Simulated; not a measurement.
## CdBr2 and its competing phases

The calculation used DFT PBE, scalar-relativistic, plane waves, PAW. Settings: cutoff 420 eV, Γ-centred meshes spaced at most about 0.3 Å⁻¹ (2π included), Gaussian smearing. No spin polarisation.

Energies over the elements count from the elements' standard structures at the same level, with no fitted energy shifts. The references include crystalline Br.

All energies are static (0 K, no zero-point motion). No dispersion correction is applied, so the spacing and binding between layers, chains or molecules are poorly described (P6/mmm, R-3m), and this can change margins and order among such cells. The reference form of Br is held partly by dispersion forces, which this level lacks.

The competitors are the elements and 1 reference phase of this chemical system (from databases or known types: CdBr2), relaxed at the same level; other known phases may be missing.

The candidate was reached from: random cell.

```
CELL_PARAMETERS angstrom
6.19824 0.00000 0.00000
-3.09912 5.36784 0.00000
0.00000 0.00000 8.82424
ATOMIC_POSITIONS crystal
Cd 0.00000 0.00000 0.50000
Br 0.00000 0.00000 0.22743
Br 0.00000 0.00000 0.77257
```

Question: Is it stable, and against what?

Answer: Not the lowest form: another structure of the same formula lies lower. Its formation energy is -0.553 eV/atom. The lowest competing phase at this composition is this:

| phase | space group | source | share of atoms | ΔE_f (eV/atom) |
| --- | --- | --- | --- | --- |
| CdBr2 | R-3m (No. 166) | Materials Project | 1.0000 | -0.887 |

The candidate lies 0.33 eV/atom above this phase. The candidate matches no cell in the subsets of the Crystallography Open Database and the Materials Project at hand. The margin is far too high for a likely synthesis.
